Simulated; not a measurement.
Suppose Ge3As4 takes space group I-43d (No. 220), with Ge on 12b; As on 16c. A trial structure of Ge3As4 was built thus: 3-, 4-connected net, the two elements on its two kinds of vertex.

The calculation used DFT PBE, scalar-relativistic, plane waves, PAW. Cutoff 420 eV, Γ-centred mesh, Gaussian smearing, no spin polarisation.

Formation energies are uncorrected and refer to the elements' standard structures at the same level.

Task: Give the relaxed lattice parameters and positions.

Result:

Space group I-43d (No. 220). a = 8.737 Å, b = 8.737 Å, c = 8.737 Å, α = 90.00°, β = 90.00°, γ = 90.00°
```csv
atom,site,symmetry,x,y,z
Ge,12b,-4..,0.3750,0.5000,0.7500
As,16c,.3.,0.2355,0.2355,0.2355
```

Ge has 4 As at 2.51 Å; As is surrounded by 3 Ge at 2.51 Å. Another local minimum with the same sites may exist.

Task: Where does its energy lie, and is it a metal?

Result: The energy over the elements is +0.17 eV/atom and the gap on the 6×6×6 mesh of the 14-atom cell is 0.04 eV by band count, less than the smearing, so the run treats it as a metal. The separate elements lie lower, so it is unstable against them.

The last run used Gaussian smearing of 0.10 eV. The reference form of As is held partly by dispersion forces, which this level lacks. A structure relaxed within its symmetry needn't be a true minimum.

Wall times with 14 atoms in the input, where recorded: PBE single point, 32 s; PBE cell relaxation (3 runs), 3.1 to 5.4 min each. They ran on one thread of Arm Neoverse V1. Launch command: `dft run input.yaml --threads 1 --pin off --max-ram 2560MiB --backend cpu --events-out ev --progress --plain --runs-dir out`. Each time covers all that its run computed. The hosts were shared with other jobs. The program was a development build.
